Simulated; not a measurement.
One crystal and one scan (scan of one atom of the cell) at two levels, PBE (plane waves to 420 eV, PAW, scalar-relativistic) and PBEsol (plane waves to 420 eV, PAW, scalar-relativistic), each from its own relaxed cell and on its own mesh. The cell shown is that of PBE.

NbN (rock salt)

```
NbN
1.0
    0.00000     2.21059     2.21059
    2.21059     0.00000     2.21059
    2.21059     2.21059     0.00000
N Nb
1 1
Direct
  0.00000   0.00000   0.00000
  0.50000   0.50000   0.50000
```

Scan: atom 2 (Nb, nearest neighbour N at 2.211 Å; its periodic images, 3.1 Å or more away, move with it) is displaced along Cartesian [111], direction (0.577, 0.577, 0.577) in Cartesian axes, by s. The other atoms stay.

The energy includes the smearing's −TS. NbN is run without spin polarisation. NbN was relaxed with its symmetry unable to fall. The PAW data are the program's earlier set. This is a high-temperature form of NbN. With partly filled bands, energies and forces of such displacements shift with the k mesh and the smearing. Percentages come from the unrounded values. Both scans cover s from -0.440 to 0.440 Å.

```csv
quantity,PBE,PBEsol,PBE − PBEsol
Lattice constant a (Å),4.421,4.380,+0.041 (+0.9 %)
Energy at s = 0.440 Å (meV/cell),759,857,-98 (-12 %)
Force along the line at s = -0.440 Å (eV/Å),3.549,3.967,-0.418 (-11 %)
Force constant k = d²E/ds² at s = 0 (finite differences) (eV/Å²),6.41,7.46,-1.05 (-14 %)
Zone-centre optical wavenumber from k (cm⁻¹),378,408,-30 (-7.3 %)
```

PBE gives the higher value for: lattice constant a. PBE gives the lower value for: energy at s = 0.440 Å; force along the line at s = -0.440 Å; force constant k = d²E/ds² at s = 0; zone-centre optical wavenumber from k. Both give the same symmetry of the curve: even: the same for both signs.

ΔE (meV/cell), each from the undisplaced structure of its own level:

```
s (Å)   PBE  PBEsol
------  ---  ------
-0.440  759     857
-0.352  485     551
-0.264  267     304
-0.176  110     127
-0.088   25      29
0.000     0       0
0.088    25      29
0.176   110     127
0.264   267     304
0.352   485     551
0.440   759     857
```

(A displaced cell: forces are minus the slopes of the energy, force constants its curvatures, and phonons follow from these.)
